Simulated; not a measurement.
Problem. Monolayer TaAs4Ge2 (MA2Z4 (prismatic core, outer Z over the empty site)-type, P-6m2 in the vacuum cell, 7 atoms) is relaxed with PBE in a plane-wave PAW code. What in-plane lattice and thickness result?

Solution. a = 3.766 Å; 10.18 Å between the outermost nuclei.

Electronic character: metallic. Work function: 4.86 eV. Gap with spin–orbit coupling: none.

The layer was typed in or built on a layer type; whether it exists free-standing was not checked. The cell was relaxed with PBE under the symmetry of its start; whether a distortion lowers the energy is not shown. The workflow began spin-polarised and lost its moments. The cell computed holds one magnetic atom, so no antiferromagnetic order was within reach. Scalar-relativistic: spin–orbit coupling is off unless named, which matters more the heavier the elements.

Potentials: the later of the program's two PAW sets.
